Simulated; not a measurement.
## TiOs₃: what symmetry allows forces and stress to be

```yaml
crystal:
  lattice:
    - [3.73876, 0.03888, -0.03888]
    - [0.03888, 3.73876, -0.03888]
    - [-0.03888, -0.03888, 3.73876]
  atoms:
    - { symbol: Ti, position: [0.05715, 0.05715, 0.94285] }
    - { symbol: Os, position: [0.49752, 0.49198, 0.04666] }
    - { symbol: Os, position: [0.49198, 0.95334, 0.50248] }
    - { symbol: Os, position: [0.95334, 0.49752, 0.50802] }
```

Level of theory: DFT PBEsol, scalar-relativistic, plane waves, PAW.

Cutoff 420 eV; k points 12×12×12 on the computed 4-atom cell (Γ-centred); Gaussian smearing, width 0.10 eV; no spin polarisation.

This distorted cell has space group R3, with 3 operations.

Question: Without a calculation: in which directions can each atom feel a force?

Answer: A force must be left unchanged by every operation that keeps its atom in place, so it lies in the space that those operations leave fixed. Atoms that the group maps onto each other feel forces of one size.
```csv
atom,site symmetry,operations at the site,equivalent to atom,allowed force (Cartesian)
Ti1,3.,3,1,"along (0.58, 0.58, -0.58)"
Os2,1,1,2,any direction
Os3,1,1,2,any direction
Os4,1,1,2,any direction
```

That leaves 4 independent force components of 12, tied by 1 condition that the forces sum to zero, so 3 remain. A relaxation in this cell that keeps the symmetry moves the atoms in these directions alone.

Question: And the stress tensor?

Answer: It must be invariant under the point group, which leaves 2 independent components: xx = yy, xx = zz, yy = zz, yz = xz. Further linear relations between components hold in this frame.

Question: Do the computed values obey this?

Answer: Yes. Forces (eV/Å):
```
Ti1 -3.005 -3.005  3.005
Os2 -0.046  0.052 -2.999
Os3  0.052  2.999  0.046
Os4  2.999 -0.046 -0.052
```

Stress (GPa, compression positive, xx yy zz yz xz xy): 53.60 53.60 53.60 7.05 7.05 -7.05. The program imposes the same operations on density, forces and stress, so this confirms the analysis and is no independent test of the calculation.

Spin–orbit coupling is left out, which can shift energies with elements as heavy as these. Spin polarisation was left out, and a magnetic state may lie lower.

Cost: the PBEsol single point behind this (4 atoms in its input) took 39 s on one thread (processor not recorded). Launch command: `dft run input.yaml --threads 1 --pin off --max-ram 1331MiB --backend cpu --events-out ev --progress --plain --runs-dir out`. The program was a development build.
